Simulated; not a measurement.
A relaxation computed with an electronic-structure code, from input to last step.

```yaml
crystal:
  lattice:
    - [12.2, 0.0, 0.0]
    - [0.0, 12.7, 0.0]
    - [0.0, 0.0, 12.5]
  atoms:
    - { symbol: H, position: [0.547519743, 0.5496248909, 0.6116120942] }
    - { symbol: H, position: [0.6301339555, 0.5079285297, 0.5041054396] }
    - { symbol: H, position: [0.468677192, 0.4159889479, 0.4212070995] }
    - { symbol: H, position: [0.3851774412, 0.4576779404, 0.5290723297] }
    - { symbol: H, position: [0.4233365833, 0.6377723619, 0.4871505799] }
    - { symbol: H, position: [0.3698660445, 0.5787778228, 0.3761648951] }
    - { symbol: H, position: [0.5087229282, 0.6005629031, 0.3811888127] }
    - { symbol: C, position: [0.5593504072, 0.4856184224, 0.5535453183] }
    - { symbol: C, position: [0.4585544426, 0.4773943455, 0.4822345695] }
    - { symbol: S, position: [0.5870809448, 0.3622276381, 0.6238351049] }
    - { symbol: "N", position: [0.4392014375, 0.5798954652, 0.4275872569] }
basis:
  ecutwfc: 420
kpoints:
  mp_grid: { grid: [1, 1, 1] }
hamiltonian:
  xc: pbe
  dispersion: d3bj
scf:
  occupations: { method: gaussian, width: 0.01 }
output:
  forces: true
  eigenvalues: true
relax:
  adjacent_minimum: "off"
  f_tol: 0.01
  max_steps: 60
```

```bash
dft run input.yaml --threads 4 --pin off --max-ram 9216MiB --backend cpu --events-out ev --progress --plain --runs-dir out
```

All numbers below come from DFT PBE+D3(BJ), scalar-relativistic, plane waves, PAW.

Of 62 frames 10 are shown, positions in Å and forces in eV/Å; the SCF threshold varies from step to step. The mark taken_back stands on steps that the optimiser undid.

```xyz
11
Lattice="12.2000 0.0000 0.0000 0.0000 12.7000 0.0000 0.0000 0.0000 12.5000" Properties=species:S:1:pos:R:3:forces:R:3 pbc="T T T" step=1 free_energy_over_end_meV_per_atom=153.86
H     6.6797    6.9802    7.6452   -0.1690    0.2680    0.1490
H     7.6876    6.4507    6.3013    0.2070    0.0890   -0.2910
H     5.7179    5.2831    5.2651    0.0840    0.0780   -0.0370
H     4.6992    5.8125    6.6134    0.0240    0.1030    0.0190
H     5.1647    8.0997    6.0894    0.5400   -0.6880   -1.0010
H     4.5124    7.3505    4.7021    0.9650    0.0700    0.6300
H     6.2064    7.6271    4.7649   -0.8840   -0.0850    0.8200
C     6.8241    6.1674    6.9193   -0.0100   -0.5640    0.2260
C     5.5944    6.0629    6.0279    0.4930   -1.2680    0.8310
S     7.1624    4.6003    7.7979   -0.2820    0.3150   -0.3440
N     5.3583    7.3647    5.3448   -0.9690    1.6820   -1.0020
11
Lattice="12.2000 0.0000 0.0000 0.0000 12.7000 0.0000 0.0000 0.0000 12.5000" Properties=species:S:1:pos:R:3:forces:R:3 pbc="T T T" step=8 free_energy_over_end_meV_per_atom=81.54
H     6.8742    6.9277    7.8608   -0.1610   -0.0520    0.2010
H     7.9213    6.4120    6.4959    0.1400   -0.1780   -0.1860
H     5.9116    5.2428    5.3460    0.0400    0.7380    0.7240
H     4.8192    5.7880    6.7777    0.9150    0.2980   -0.4060
H     4.9973    8.3505    5.8017    0.0510   -0.0240   -0.4370
H     4.3411    7.3191    4.6221    0.7670    0.4950    0.4090
H     5.9513    7.8288    4.4924   -0.4170    0.1870    0.2280
C     7.0128    6.2078    7.0565    0.0050   -0.7030    0.3290
C     5.8430    5.7417    6.3398   -0.9450   -2.2250    0.1310
S     6.7363    4.3922    7.5302    0.3190    1.1680   -0.1890
N     5.1989    7.5885    5.1482   -0.7150    0.2970   -0.8050
11
Lattice="12.2000 0.0000 0.0000 0.0000 12.7000 0.0000 0.0000 0.0000 12.5000" Properties=species:S:1:pos:R:3:forces:R:3 pbc="T T T" step=15 free_energy_over_end_meV_per_atom=11.66
H     6.9069    6.7548    7.9716    0.0040   -0.0090   -0.0020
H     7.9791    6.2148    6.5784   -0.0040   -0.0050    0.0070
H     6.0426    4.9761    5.5726    0.0030    0.0000    0.0030
H     4.9744    5.5145    6.9625    0.0060    0.0010   -0.0020
H     4.8086    8.7198    5.4803   -0.0020    0.0010   -0.0020
H     4.1298    7.9358    4.2192    0.0000    0.0060   -0.0020
H     5.7400    8.2039    4.2433   -0.0040    0.0000    0.0000
C     7.1189    6.0002    7.2133    0.0110    0.0080    0.0050
C     5.9779    5.2649    6.6208   -0.0120   -0.0040   -0.0010
S     6.9817    4.2721    7.7770    0.0010    0.0050   -0.0020
N     4.9471    7.9421    4.8323   -0.0030   -0.0020   -0.0030
11
Lattice="12.2000 0.0000 0.0000 0.0000 12.7000 0.0000 0.0000 0.0000 12.5000" Properties=species:S:1:pos:R:3:forces:R:3 pbc="T T T" step=21 free_energy_over_end_meV_per_atom=11.37
H     7.0372    6.6749    8.0652    0.0000   -0.0040    0.0000
H     8.1486    6.0462    6.7406   -0.0450   -0.0150    0.0230
H     6.1592    5.0648    5.5488    0.0010   -0.0040    0.0080
H     5.0528    5.6996    6.8651    0.0520   -0.0130   -0.0100
H     4.6818    8.7596    5.4070    0.0050   -0.0170   -0.0070
H     4.0121    8.0264    4.1122    0.0300   -0.0100    0.0190
H     5.6372    8.1089    4.2551   -0.0390   -0.0090    0.0200
C     7.2191    5.9201    7.2996   -0.0250   -0.0340   -0.0430
C     6.0460    5.3383    6.5974    0.0260    0.0290    0.0470
S     6.8356    4.2079    7.7935   -0.0070    0.0410   -0.0260
N     4.7773    7.9525    4.7867    0.0020    0.0370   -0.0300
11
Lattice="12.2000 0.0000 0.0000 0.0000 12.7000 0.0000 0.0000 0.0000 12.5000" Properties=species:S:1:pos:R:3:forces:R:3 pbc="T T T" step=28 free_energy_over_end_meV_per_atom=10.31 taken_back
H     7.1622    6.7731    7.8539    0.0770   -0.1880   -0.0730
H     8.3612    5.5814    7.0838   -0.2930    0.0680    0.1030
H     6.5450    4.7731    5.5452   -0.1060    0.0790    0.2160
H     5.3588    5.9910    6.2930    0.2750   -0.2480    0.0720
H     4.4161    8.9695    5.3528   -0.0090    0.0000    0.0110
H     3.8362    7.9423    4.2230    0.0220   -0.0010    0.0080
H     5.4498    8.1382    4.4022   -0.0160    0.0010   -0.0160
C     7.3178    5.8158    7.3418    0.0400   -0.0400    0.0300
C     6.2399    5.3430    6.4332   -0.0590    0.0150    0.0000
S     6.3466    4.4149    8.0209    0.0670    0.3190   -0.3560
N     4.5734    8.0568    4.9216    0.0020   -0.0050    0.0050
11
Lattice="12.2000 0.0000 0.0000 0.0000 12.7000 0.0000 0.0000 0.0000 12.5000" Properties=species:S:1:pos:R:3:forces:R:3 pbc="T T T" step=35 free_energy_over_end_meV_per_atom=7.61
H     7.3183    6.8228    7.6802    0.0220   -0.0610   -0.0140
H     8.3248    5.3047    7.3795   -0.1020    0.0540    0.0040
H     6.6691    4.5630    5.6388   -0.0280    0.0490    0.0410
H     5.6734    6.0999    5.9285    0.0720   -0.0710    0.0360
H     4.3452    8.7616    5.5914    0.1110   -0.1450   -0.1570
H     3.7584    7.8023    4.4087    0.1010    0.0000    0.0250
H     5.2216    8.5213    4.2168   -0.2630   -0.1760    0.3040
C     7.3385    5.7774    7.3644    0.0150   -0.0220    0.0270
C     6.3598    5.3478    6.3336   -0.0280   -0.0140   -0.0080
S     5.9779    4.7535    8.0217    0.0530    0.0660   -0.0900
N     4.6199    8.0448    4.9077    0.0450    0.3190   -0.1650
11
Lattice="12.2000 0.0000 0.0000 0.0000 12.7000 0.0000 0.0000 0.0000 12.5000" Properties=species:S:1:pos:R:3:forces:R:3 pbc="T T T" step=42 free_energy_over_end_meV_per_atom=6.34
H     7.4251    6.8537    7.5555   -0.0210   -0.0560   -0.0140
H     8.2214    5.1933    7.5611   -0.0910    0.0450   -0.0110
H     6.6962    4.4576    5.7007   -0.0140    0.0380    0.0450
H     5.8920    6.1299    5.6958    0.0560   -0.0620    0.0600
H     4.4116    8.5569    5.7490    0.0530   -0.0590   -0.1450
H     3.7691    7.6943    4.5166    0.0480    0.0270    0.0000
H     5.0293    8.7068    4.2298   -0.1060   -0.1160    0.1550
C     7.3228    5.7836    7.3613    0.0590   -0.0120    0.0320
C     6.4247    5.3557    6.2602   -0.0710    0.0150   -0.0190
S     5.7604    5.0379    7.9374    0.0770    0.0390   -0.0990
N     4.6543    8.0296    4.9037    0.0070    0.1430   -0.0030
11
Lattice="12.2000 0.0000 0.0000 0.0000 12.7000 0.0000 0.0000 0.0000 12.5000" Properties=species:S:1:pos:R:3:forces:R:3 pbc="T T T" step=48 free_energy_over_end_meV_per_atom=4.16
H     7.5004    6.9598    7.2234   -0.0410   -0.1830    0.0270
H     7.9919    5.2593    7.7668   -0.1880    0.1610   -0.1000
H     6.6548    4.2797    5.8704   -0.0740    0.1850    0.0680
H     6.1510    6.0011    5.3426    0.0360   -0.1720    0.2230
H     4.6076    8.0348    5.9810    0.0870   -0.0560   -0.3720
H     3.8503    7.6463    4.5827    0.1140    0.0090    0.0410
H     4.8872    8.9112    4.6065   -0.0330   -0.2840    0.1490
C     7.2454    5.8948    7.2713    0.1120    0.0270    0.0900
C     6.4606    5.3217    6.1510   -0.1090    0.0020   -0.0290
S     5.5058    5.5365    7.7142    0.2460   -0.0090   -0.2780
N     4.7521    7.9538    4.9613   -0.1480    0.3200    0.1800
11
Lattice="12.2000 0.0000 0.0000 0.0000 12.7000 0.0000 0.0000 0.0000 12.5000" Properties=species:S:1:pos:R:3:forces:R:3 pbc="T T T" step=55 free_energy_over_end_meV_per_atom=0.58
H     7.3907    7.0587    6.9273    0.0080    0.0290    0.0010
H     7.9128    5.5069    7.7740    0.0010    0.0150    0.0090
H     6.6514    4.1685    6.0544    0.0000   -0.0040    0.0030
H     6.1363    5.7505    5.2370   -0.0070   -0.0090   -0.0190
H     4.7011    7.6161    5.9558    0.0160   -0.0210   -0.0170
H     4.0300    7.7710    4.4725    0.0210   -0.0080   -0.0040
H     4.8754    9.0082    5.1104    0.0250    0.0080   -0.0130
C     7.1710    6.0174    7.1598    0.0590    0.0320    0.0740
C     6.4308    5.2315    6.1495   -0.0630   -0.0560   -0.0790
S     5.4388    5.6789    7.6164   -0.0050   -0.0080    0.0050
N     4.8687    7.9911    5.0142   -0.0550    0.0230    0.0390
11
Lattice="12.2000 0.0000 0.0000 0.0000 12.7000 0.0000 0.0000 0.0000 12.5000" Properties=species:S:1:pos:R:3:forces:R:3 pbc="T T T" step=62 free_energy_over_end_meV_per_atom=0.00
H     7.1822    7.1247    6.7153    0.0010   -0.0010   -0.0030
H     7.8904    5.7391    7.7116    0.0000    0.0020    0.0010
H     6.7531    4.0928    6.1713    0.0050    0.0010    0.0000
H     6.0672    5.5136    5.2039   -0.0020   -0.0020    0.0020
H     4.6831    7.5334    5.9630   -0.0010   -0.0010    0.0000
H     4.1865    7.8996    4.4435    0.0010    0.0000   -0.0010
H     4.9700    9.0212    5.3320   -0.0010   -0.0010    0.0010
C     7.0882    6.0970    7.0664    0.0000   -0.0030    0.0020
C     6.4212    5.1308    6.1613   -0.0040    0.0020   -0.0020
S     5.4097    5.6211    7.5991   -0.0010    0.0010   -0.0010
N     4.9553    8.0257    5.1040    0.0030    0.0030    0.0020
```

The run took 2.7 min on 4 threads of Arm Neoverse V2 (shared host), peak memory 1.1 GiB.